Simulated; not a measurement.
TiSnS (P4/nmm), relaxed with PBE (plane waves, PAW): a = b = 3.863 Å, c = 7.794 Å, α = β = γ = 90.00°.

```
Quantity        Result
--------------  ------
ΔH_f (eV/atom)   -0.50
```

Problem. The same phase is relaxed and computed with PBEsol in the same code. What are the cell and these values now?

Solution. a = b = 3.799 Å, c = 7.704 Å, α = β = γ = 90.00°.

* **ΔH_f (eV/atom)**: -0.59

Typed or built starts, not in the databases checked: TiSnS, P4/nmm (Ti on 2c, Sn on 2a, S on 2c). Began spin-polarised and lost the moments: TiSnS, P4/nmm (Ti on 2c, Sn on 2a, S on 2c) with PBE; TiSnS, P4/nmm (Ti on 2c, Sn on 2a, S on 2c) with PBEsol. All cells were relaxed under the symmetry of their starts (and spin orders); stability against distortions was not tested throughout. Scalar-relativistic: spin–orbit coupling is off unless named, which matters more the heavier the elements.

Potentials: the later of the program's two PAW sets.

The program is a plane-wave DFT code.

Formation energies count from the lowest solids of the elements computed at the same level, not from gases.
